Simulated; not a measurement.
RbCl3: competing structures

Level of theory: DFT PBE, scalar-relativistic, plane waves, PAW. Settings: cutoff 420 eV, Γ-centred meshes spaced at most about 0.3 Å⁻¹, and about 0.25 Å⁻¹ or finer for metals (2π included), Gaussian smearing. No spin polarisation.

Energies over the elements count from the elements' standard structures at the same level (Cl₂ as a molecule), with no fitted energy shifts.

Temperature and zero-point effects are left out. Larger cells and other orderings weren't all tried, so the list isn't exhaustive. A magnetic state wasn't ruled out in cells without spin, among them Pm-3n, P6_3/mmc, P6_3/m, Pm-3m.

Invented guesses were relaxed alike, and ends that match in structure were merged. ΔE counts from the first row. Coordination counts Cl atoms around Rb (those within 1.25 times the shortest such distance or 1.15 times the sum of covalent radii). The ends were matched against large subsets of the Crystallography Open Database and the Materials Project, so a missing match doesn't prove that a structure is unreported.

```csv
#,reached from,type and space group,atoms,Å³/atom,coordination,ΔE (meV/atom),gap on mesh (eV),in databases
1,"AlF3 type (R-3c), changed on relaxing",Pm-3n (No. 223),8,26.7,Rb 12,0,0.00,no match
2,Ni3Sn (D0_19) type (P6_3/mmc),P6_3/mmc (No. 194),8,30.8,Rb 6,58,0.00,no match
3,CeBr3 type (P6_3/m),P6_3/m (No. 176),8,29.7,Rb 9,110,0.00,no match
4,Cu3Au (L1_2) type (Pm-3m),Pm-3m (No. 221),4,28.1,Rb 12,138,0.00,no match
```

The lowest: Space group Pm-3n (No. 223), cubic, a = 5.979 Å. Rb is surrounded by 12 Cl at 3.34 Å; Cl has 2 Cl at 2.99 Å, 4 Rb at 3.34 Å and 8 Cl at 3.66 Å. Its energy over the elements is −0.71 eV/atom. A negative formation energy is needed for stability but isn't enough: competing phases decide. An observed structure of this formula, if there is one, may be missing.

```
Rb Cl
1.0
     5.97891    0.00000    0.00000
     0.00000    5.97891    0.00000
     0.00000    0.00000    5.97891
Rb Cl
2 6
Cartesian
  2.9895 2.9895 2.9895
  0.0000 0.0000 0.0000
  2.9895 1.4947 0.0000
  0.0000 2.9895 4.4842
  1.4947 0.0000 2.9895
  2.9895 4.4842 0.0000
  0.0000 2.9895 1.4947
  4.4842 0.0000 2.9895
```

The second: Space group P6_3/mmc (No. 194), hexagonal, a = 6.269 Å, c = 7.250 Å. Around Rb lie 6 Cl at 3.13 Å; Cl has 4 Cl at 3.07–3.20 Å and 2 Rb at 3.13 Å. Counting Cl atoms around Rb, the first has Rb 12 and the second has Rb 6. Cells relaxed within their symmetry can be saddle points.

```cif
data_structure
_symmetry_space_group_name_H-M 'P6_3/mmc'
_symmetry_Int_Tables_number 194
_cell_length_a 6.2692
_cell_length_b 6.2692
_cell_length_c 7.2501
_cell_angle_alpha 90.000
_cell_angle_beta 90.000
_cell_angle_gamma 120.000
_cell_volume 246.78
loop_
_atom_site_label
_atom_site_type_symbol
_atom_site_symmetry_multiplicity
_atom_site_Wyckoff_symbol
_atom_site_fract_x
_atom_site_fract_y
_atom_site_fract_z
_atom_site_occupancy
Rb1 Rb 2 c 0.33333 0.66667 0.25000 1
Cl1 Cl 6 h 0.82991 0.65981 0.25000 1
```

Some candidate types were left out of the draw beforehand, so a known form may be missing.
